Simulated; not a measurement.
**VN: computed property card**

VN:
```
VN
1.0
    2.71022     0.00000     0.00000
   -1.35511     2.34712     0.00000
    0.00000     0.00000     2.62149
V N
1 1
Direct
  0.66667   0.33333   0.00000
  0.33333   0.66667   0.50000
```

Space group P-6m2 (No. 187); conventional cell a = b = 2.7102 Å, c = 2.6215 Å, α = β = 90.00°, γ = 120.00°.

Method: PBEsol in a plane-wave PAW code. The cell and atoms are relaxed at this level. Other levels are named where they apply.

**Cell and energy**

```
Quantity                                                       Value
-----------------------------------------------------  -------------
Volume per atom                                              8.34 Å³
Density                                                   6.47 g/cm³
Formation energy from the elements (no fitted shifts)  -1.37 eV/atom
```

**Electronic structure**

```
Property                                                                     Value
------------------------------------  --------------------------------------------
Electronic character                                             metallic (no gap)
Density of states at the Fermi level  0.13 states/eV per atom (mean over ±0.08 eV)
```

**Mechanics**

```
Property                                                                                     Result
--------------------------------------------  -----------------------------------------------------
Bulk modulus (Birch–Murnaghan fit)                                                        3590 kbar
Pressure derivative B′                                                                          4.3
Elastic constants (relaxed ions, GPa)         C11 = 672, C12 = 202, C13 = 144, C33 = 951, C44 = 296
Mechanical stability                                         stable (all eigenvalues of C positive)
Hill bulk and shear moduli                                                          361 and 282 GPa
Young's modulus                                                                             671 GPa
Poisson's ratio                                                                                0.19
Debye temperature from the elastic constants                                                 1070 K
```

**Charges**

```
Property                    Value
-------------  ------------------
Bader charges  V +1.40, N -1.40 e
```

The workflow started from a Materials Project entry (that database holds measured and hypothetical structures alike); the Crystallography Open Database copy checked does not list it. It is not the phase usual at ambient conditions (space group No. 225). The PBEsol relaxation kept the symmetry of its start; whether a distortion lowers the energy is not shown. The run is not spin-polarised. As this level gives no gap, shear constants depend on the k-mesh and smearing (Fermi–Dirac, 0.1 eV here). On the denser mesh and wider smearing of the elastic run this cell carries a stress of 0.3 GPa. The references are the lowest solids computed at this level, not always the standard phases (solids in place of the gases).

Potentials: the later of the program's two PAW sets.
